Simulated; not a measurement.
P:
```
CELL_PARAMETERS angstrom
      5.59463     0.00000     0.00000
     -1.54149     6.07287     0.00000
      0.00000     0.00000    33.00000
ATOMIC_POSITIONS crystal
  P  0.99977 0.00108 0.55219
  P  0.99977 0.00108 0.44781
  P  0.02378 0.66816 0.53403
  P  0.02378 0.66816 0.46597
  P  0.08336 0.22481 0.50000
  P  0.39886 0.63996 0.44819
  P  0.39886 0.63996 0.55181
  P  0.60805 0.97259 0.46544
  P  0.60805 0.97259 0.53456
  P  0.46837 0.43369 0.50000
```
Free-standing layer in the xy plane with vacuum along z and no interaction between images.

Relaxed with r²SCAN+D4. Independent particles, no excitons; A = (ω/c) L ε₂ for a thin sheet at normal incidence, 0.1 eV broadening.

Question: Tabulate the absorbance from DFT-r²SCAN+D4 with PAW potentials.

Answer: 

```
E (eV)  A xx (%)  A yy (%)
------  --------  --------
0.2          0.0       0.0
0.4          0.0       0.0
0.6          0.0       0.0
0.8          0.0       0.0
1.0          0.0       0.0
1.2          0.0       0.0
1.4          0.0       0.0
1.6          0.2       0.1
1.8          3.2       0.9
2.0          3.3       1.2
2.2          3.9       3.4
2.4          6.2      13.2
2.6          4.8      10.2
2.8          5.3      10.6
3.0          7.8      11.2
3.2          8.7      12.2
3.4         13.5      15.0
3.6         18.3      14.5
3.8         24.5      16.6
4.0         27.8      17.1
4.2         28.3      19.4
4.4         26.2      21.5
4.6         19.8      19.7
4.8         22.8      18.4
5.0         21.2      20.3
5.2         25.2      23.9
5.4         25.2      25.4
5.6         24.1      26.2
5.8         17.6      23.3
6.0         17.8      21.1
6.2         17.2      18.8
6.4         14.3      16.6
6.6         14.0      18.8
6.8         13.0      19.8
7.0         14.8      19.9
7.2         15.1      17.4
7.4         13.8      15.5
7.6         14.2      15.0
7.8         13.9      13.7
8.0         13.0      12.6
```

Space group Pm. The layer was cut from a bulk entry of the Materials Project (measured or hypothetical); whether that bulk phase is the ambient one, and whether the layer has been isolated, was not checked. Symmetry was held in the r²SCAN+D4 relaxation; whether a distortion lowers the energy is not shown.

Potentials: the later of the program's two PAW sets.
